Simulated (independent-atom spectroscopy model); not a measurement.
# LiF: neutron scattering length density

Material: LiF, density 2.64 g/cm³ (nominal value). Computed from tabulated neutron scattering lengths and cross sections; absorption goes as the wavelength, and magnetic scattering is left out.

Input settings:

```yaml
task: "neutron"
elements: ["Li", "F"]
counts: [1, 1]
density: 2.64   # g/cm^3
wavelength: 2.5   # A
hydrogen: "none present"
```

Wavelength 2.5 Å.

| Item | Value |
| --- | --- |
| Scattering length density | 2.30 × 10⁻⁶ Å⁻² |
| Absorption coefficient | 6.01 cm⁻¹ |
| Incoherent coefficient | 0.0564 cm⁻¹ |
| N × coherent cross section (no crystal structure) | 0.274 cm⁻¹ |
| 1/e length, absorption and incoherent | 1.65 mm |
| X-ray scattering length density at Cu Kα (rₑNΣf₁, Henke) | 20.9 × 10⁻⁶ Å⁻² |
